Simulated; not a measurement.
A starting guess for AlV2C:

```
CELL_PARAMETERS angstrom
      2.86476     0.00000     0.00000
     -1.43238     2.48095     0.00000
      0.00000     0.00000    12.84133
ATOMIC_POSITIONS crystal
  Al 0.33333 0.66667 0.75000
  Al 0.66667 0.33333 0.25000
  V  0.33333 0.66667 0.08600
  V  0.66667 0.33333 0.58600
  V  0.66667 0.33333 0.91400
  V  0.33333 0.66667 0.41400
  C  0.00000 0.00000 0.00000
  C  0.00000 0.00000 0.50000
```
Starting moments (μB, in the order of the atoms Al Al V V V V C C): 0.0 0.0 2.0 2.0 2.0 2.0 0.0 0.0.

Question: What pressure and largest force component does plane-wave PAW r²SCAN find here?

Answer: 7.9 GPa and 0.24 eV/Å.

Question: Cell and atoms are relaxed under the start's symmetry. What changes?

Answer: The volume grows by 3.6 % and the energy changes by -11 meV/atom; space group P6_3/mmc. Structure at the end of this first relaxation, on a coarse k-mesh:
```
CELL_PARAMETERS angstrom
      2.88638     0.00000     0.00000
     -1.44319     2.49968     0.00000
      0.00000     0.00000    13.10643
ATOMIC_POSITIONS crystal
  Al 0.33333 0.66667 0.75000
  Al 0.66667 0.33333 0.25000
  V  0.33333 0.66667 0.08554
  V  0.66667 0.33333 0.58554
  V  0.66667 0.33333 0.91446
  V  0.33333 0.66667 0.41446
  C  0.00000 0.00000 0.00000
  C  0.00000 0.00000 0.50000
```

The cell was relaxed with r²SCAN under the symmetry of its start. The workflow began spin-polarised and lost its moments.

Potentials: the later of the program's two PAW sets.
